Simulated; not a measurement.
Property card for AlP

AlP:
```yaml
crystal:
  lattice:
    - [3.57030, 0.00000, 0.00000]
    - [-1.78515, 3.09197, 0.00000]
    - [0.00000, 0.00000, 5.75672]
  atoms:
    - { symbol: Al, position: [0.00000, 0.00000, 0.00000] }
    - { symbol: Al, position: [0.00000, 0.00000, 0.50000] }
    - { symbol: P, position: [0.33333, 0.66667, 0.25000] }
    - { symbol: P, position: [0.66667, 0.33333, 0.75000] }
```

Space group P6_3/mmc (No. 194), NiAs type; conventional cell a = 3.570 Å, b = 3.570 Å, c = 5.757 Å, α = 90.00°, β = 90.00°, γ = 120.00°.

Method: the unnamed program at the PBEsol level (PAW). The cell and atoms are relaxed at this level. Other levels are named where they apply.

**Cell and energy**

- Volume per atom: 15.89 Å³
- Density: 3.03 g/cm³
- Formation energy from the elements (no fitted shifts): -39 kJ/mol-atom

**Electronic structure**

* **Electronic character**: metallic (no gap)
* **Density of states at the Fermi level**: 0.18 states/eV per atom (mean over ±0.08 eV)

**Mechanics**

* **Bulk modulus (Birch–Murnaghan fit)**: 110 GPa
* **Pressure derivative B′**: 4.2
* **Elastic constants (relaxed ions, GPa)**: C11 = 182, C12 = 77.3, C13 = 67.8, C33 = 203, C44 = 44.5
* **Mechanical stability**: stable (all eigenvalues of C positive)
* **Hill bulk and shear moduli**: 110 and 51.3 GPa
* **Young's modulus**: 133 GPa
* **Poisson's ratio**: 0.30
* **Debye temperature from the elastic constants**: 544 K

**Phonons**

- Highest zone-centre frequency = 12.68 THz
- Zone-centre stability = no imaginary mode at Γ

The start of the workflow was typed in or built on a structure type; neither database checked (COD, Materials Project) lists it. It is not the phase usual at ambient conditions (space group No. 216). The cell was relaxed with PBEsol under the symmetry of its start. As this level gives no gap, shear constants depend on the k-mesh and smearing (Fermi–Dirac, 0.1 eV here). As this level gives no gap, phonon frequencies hold no LO–TO term and depend on the k-mesh and smearing (Fermi–Dirac, 0.1 eV here). On the denser mesh and wider smearing of the elastic run this cell carries a stress of 0.5 GPa. The references are the lowest solids computed at this level, not always the standard phases.

Potentials: the earlier of the program's two PAW sets. The files were generated under PBE; for other functionals the program regenerates the frozen cores, and for LDA and PBEsol the local potential too.
